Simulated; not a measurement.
Here is the system:

ZnCdSe₂:
```cif
data_CdSe2Zn
_chemical_formula_sum 'Zn1 Cd1 Se2'
_space_group_name_H-M_alt 'P 1'
_space_group_IT_number 1
_cell_length_a 7.13046
_cell_length_b 7.13046
_cell_length_c 7.13046
_cell_angle_alpha 33.244
_cell_angle_beta 33.244
_cell_angle_gamma 33.244
loop_
_space_group_symop_operation_xyz
  'x, y, z'
loop_
_atom_site_label
_atom_site_type_symbol
_atom_site_fract_x
_atom_site_fract_y
_atom_site_fract_z
_atom_site_occupancy
Zn1 Zn 0.49930 0.49930 0.49930 1
Cd1 Cd 0.00201 0.00201 0.00201 1
Se1 Se 0.13029 0.13029 0.13029 1
Se2 Se 0.61839 0.61839 0.61839 1
```

This is the LDA-relaxed structure.

Problem. All from the unnamed program at the LDA level (PAW), unless another level is named. Give the electronic dielectric constant ε∞ (DFPT).

Solution. 8.12 (xx = yy), 8.11 (zz).

Problem. What about the Born charges (a third of the trace)?

Solution. Zn +2.08, Cd +2.13, Se -2.10 e.

Problem. Give the static dielectric constant ε0 (ions relaxed, cell fixed).

Solution. 11.3 (xx = yy), 10.9 (zz).

Space group R3m. The workflow started from a Materials Project entry (that database holds measured and hypothetical structures alike); the Crystallography Open Database copy checked does not list it. Its standing as an ambient phase is unchecked. Symmetry was held in the LDA relaxation; of distortions, only those at the zone centre were tested. Scalar-relativistic: spin–orbit coupling is off unless named, which matters more the heavier the elements.

Potentials: the later of the program's two PAW sets.
